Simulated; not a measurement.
**PaRe2: forces and stress of a distorted cell**

Cell: PaRe2 placed on the sites of the fluorite structure (a generated, not necessarily known, phase), then sheared and rattled.

Theory: DFT, PBE, all-electron full-potential LAPW, scalar-relativistic, point nucleus. k-points 2×2×2 (half-step shift), Fermi–Dirac smearing of 0.15 eV. The mesh is coarse, so the numbers hold for this sampling and aren't converged over the zone. For a metal, stress, forces and moments on so few k-points can be far from the converged ones. On this fcc-type cell the shift lowers the mesh's symmetry. The run is spin-unpolarised. So it leaves out the moments that atoms of Pa often carry. Open f shells can end in other states. Atoms are numbered as listed.

Extended XYZ with forces in eV/Å (energy in eV, pressure in GPa):

```xyz
3
Lattice="-3.2369 -0.0535 3.2544 0.0901 3.2226 3.2911 -3.1289 3.0779 0.0546" Properties=species:S:1:pos:R:3:forces:R:3 pbc="T T T" free_energy=-1648764.0031 pressure=-6.37
Pa   -5.2209    2.9661    3.1218   -1.5404    0.9953   -0.8973
Re   -6.9376    4.7099    4.6592    1.4774   -1.0808    0.6322
Re  -10.1076    7.7636    7.8004    0.0630    0.0854    0.2651
```

Stress tensor (GPa, compression positive):
```
-7.23 -2.32  1.93
-2.32 -6.88 -2.17
 1.93 -2.17 -5.00
```

Question: Switch to r2SCAN by all-electron PAW datasets generated for the cell without frozen cores, scalar-relativistic, point nucleus, all else held.

Answer: Compared with PBE, the pressure drops by 3.24 GPa to -9.61 GPa, and the forces move by 0.198 eV/Å (r.m.s. over the atoms).

| atom | Fx (eV/Å) | Fy (eV/Å) | Fz (eV/Å) |
| --- | --- | --- | --- |
| Pa1 | -1.409 | 0.876 | -0.694 |
| Re2 | 1.388 | -0.980 | 0.486 |
| Re3 | 0.021 | 0.104 | 0.208 |

Question: Switch to LDA (PW92) by all-electron full-potential LAPW, scalar-relativistic, point nucleus, all else held.

Answer: Beside PBE, the pressure decreases by 8.42 GPa to -14.79 GPa, and the forces move by 0.193 eV/Å (r.m.s. over the atoms).

```tsv
atom	Fx (eV/Å)	Fy (eV/Å)	Fz (eV/Å)
Pa1	-1.395	0.881	-0.722
Re2	1.368	-0.954	0.518
Re3	0.027	0.072	0.203
```
